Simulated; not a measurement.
A starting guess for HgS:

```xyz
4
Lattice="4.1964 0.0000 0.0000 -2.0982 3.6342 0.0000 0.0000 0.0000 6.8728" Properties=species:S:1:pos:R:3 pbc="T T T"
Hg     2.0982     1.2114     0.0000
Hg     0.0000     2.4228     3.4364
S      2.0982     1.2114     4.2968
S      0.0000     2.4228     0.8605
```

Q: What pressure and largest force component does the unnamed program at the PBEsol level (PAW) find here?

A: -1.8 GPa and 0.02 eV/Å.

Q: Cell and atoms are relaxed under the start's symmetry. What changes?

A: The volume shrinks by 3.2 % and the energy changes by -5 meV/atom; space group P6_3mc. Structure at the end of this first relaxation, on a coarse k-mesh:
```xyz
4
Lattice="4.1566 0.0000 0.0000 -2.0783 3.5997 0.0000 0.0000 0.0000 6.7835" Properties=species:S:1:pos:R:3 pbc="T T T"
Hg     2.0783     1.1999     0.0038
Hg     0.0000     2.3998     3.3956
S      2.0783     1.1999     4.2372
S      0.0000     2.3998     0.8455
```

The cell is a constructed one: a structure type filled with these elements; the Crystallography Open Database copy checked does not list it. COD files the formula under space group No. 152, 154, 166, 216. Whether it is the stable phase at ambient conditions was not checked. The cell was relaxed with PBEsol (later HSE06) under the symmetry of its start; its stability against distortions is not shown here. Scalar-relativistic: spin–orbit coupling is off unless named, which matters more the heavier the elements.

Potentials: the later of the program's two PAW sets.
